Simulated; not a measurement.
Ti$_{2}$Cu:
```
Ti2Cu
1.0
   -1.44968     1.44968     5.29540
    1.44968    -1.44968     5.29540
    1.44968     1.44968    -5.29540
Ti Cu
2 1
Cartesian
  0.00000   0.00000   7.00592
  0.00000   0.00000   3.58488
  0.00000   0.00000   0.00000
```

Relaxed with PBEsol.

Task: Which orbitals make up the states near the Fermi level in PBEsol (plane waves, PAW)?

Result: Within 0.5 eV of the Fermi level: Ti 3d 76 %, outside the projected shells 12 %. Projections are on Löwdin-orthogonalised atomic valence shells; empty p or d shells of many metals are not among them.

Task: Tabulate the density of states.

Result: States/eV per cell of 3 atoms, in 0.25 eV bins, energy from the Fermi level.

| E (eV) | total | Ti 3d | Cu 3d | Ti 4s |
|---|---|---|---|---|
| -7.65 | 0.00 | 0.00 | 0.00 | 0.00 |
| -7.40 | 0.08 | 0.00 | 0.00 | 0.04 |
| -7.15 | 0.17 | 0.00 | 0.00 | 0.08 |
| -6.90 | 0.24 | 0.00 | 0.00 | 0.11 |
| -6.65 | 0.33 | 0.01 | 0.00 | 0.15 |
| -6.40 | 0.37 | 0.01 | 0.01 | 0.16 |
| -6.15 | 0.38 | 0.02 | 0.01 | 0.16 |
| -5.90 | 0.40 | 0.02 | 0.01 | 0.16 |
| -5.65 | 0.43 | 0.03 | 0.02 | 0.17 |
| -5.40 | 0.47 | 0.05 | 0.03 | 0.17 |
| -5.15 | 0.55 | 0.07 | 0.06 | 0.17 |
| -4.90 | 0.78 | 0.12 | 0.15 | 0.23 |
| -4.65 | 1.23 | 0.21 | 0.38 | 0.25 |
| -4.40 | 1.58 | 0.24 | 0.74 | 0.32 |
| -4.15 | 4.75 | 0.52 | 3.47 | 0.51 |
| -3.90 | 9.09 | 1.08 | 7.35 | 0.37 |
| -3.65 | 8.52 | 0.77 | 7.28 | 0.32 |
| -3.40 | 7.68 | 0.49 | 6.95 | 0.12 |
| -3.15 | 7.32 | 0.43 | 6.55 | 0.22 |
| -2.90 | 2.35 | 0.30 | 1.63 | 0.31 |
| -2.65 | 1.42 | 0.30 | 0.69 | 0.32 |
| -2.40 | 1.30 | 0.49 | 0.35 | 0.34 |
| -2.15 | 1.77 | 0.95 | 0.28 | 0.39 |
| -1.90 | 3.04 | 1.60 | 0.72 | 0.39 |
| -1.65 | 1.82 | 1.08 | 0.34 | 0.22 |
| -1.40 | 2.40 | 1.78 | 0.27 | 0.19 |
| -1.15 | 4.89 | 3.67 | 0.47 | 0.34 |
| -0.90 | 5.70 | 4.61 | 0.35 | 0.21 |
| -0.65 | 4.00 | 3.16 | 0.31 | 0.12 |
| -0.40 | 1.49 | 1.06 | 0.08 | 0.08 |
| -0.15 | 1.28 | 0.81 | 0.05 | 0.10 |
| 0.10 | 2.03 | 1.39 | 0.09 | 0.12 |
| 0.35 | 5.10 | 4.23 | 0.21 | 0.15 |
| 0.60 | 3.79 | 3.15 | 0.12 | 0.13 |
| 0.85 | 3.15 | 2.81 | 0.05 | 0.06 |
| 1.10 | 6.84 | 6.39 | 0.15 | 0.07 |
| 1.35 | 5.10 | 4.67 | 0.16 | 0.07 |
| 1.60 | 3.16 | 2.85 | 0.10 | 0.08 |
| 1.85 | 2.78 | 2.48 | 0.09 | 0.08 |
| 2.10 | 1.98 | 1.75 | 0.06 | 0.07 |
| 2.35 | 1.96 | 1.79 | 0.04 | 0.05 |
| 2.60 | 3.83 | 3.53 | 0.04 | 0.12 |
| 2.85 | 5.10 | 4.75 | 0.06 | 0.15 |

Space group I4/mmm (MoSi2 or CaC2 type). The first step of the workflow began from a Materials Project structure, measured or hypothetical; the Crystallography Open Database copy checked does not list it. Whether it is the stable phase at ambient conditions was not checked. The PBEsol relaxation kept the symmetry of its start; whether a distortion lowers the energy is not shown. The run is not spin-polarised.

Potentials: the later of the program's two PAW sets.
